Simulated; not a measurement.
The relaxed structure here is a generated cell of WC: the first start was made by placing the elements on the sites of a structure type, and the end was not matched to a known phase here, so it may be hypothetical. Known forms of WC include space group No. 187.

The end point of a relaxation of WC. The numbers are results of r2SCAN (plane waves to 500 eV, PAW, scalar-relativistic), not measurements.

```xyz
2
Lattice="2.7152 0.0000 0.0000 0.0000 2.7152 0.0000 0.0000 0.0000 2.7152" Properties=species:S:1:pos:R:3 pbc="T T T"
W      0.0000     0.0000     0.0000
C      1.3576     1.3576     1.3576
```

Task: Find the space group and the Wyckoff positions (tolerance 0.01 Å).

Result: Space group Pm-3m (No. 221); a = b = c = 2.7152 Å, α = β = γ = 90.00°

```csv
atom,site,symmetry,x,y,z
W,1a,m-3m,0.0000,0.0000,0.0000
C,1b,m-3m,0.5000,0.5000,0.5000
```

This is the CsCl type.

Task: Give the shortest distances between elements (the closest pairs, up to four, under 3.6 Å).

Result: C–W 2.35 Å; W–W 2.72 Å; C–C 2.72 Å.

```yaml
volume_per_atom: 10.01 Å³
density: 16.25 g/cm³
band_gap: no gap (metallic)
Density of states at the Fermi level: about 0.30 states/eV/atom (0.05 eV Fermi–Dirac broadening, 17×17×17 k-mesh)
```

No spin polarisation in the result.

The run could not lose the symmetry of its start, so the end can be a saddle point.

All atoms sit on sites fixed by symmetry, so only the cell could relax.
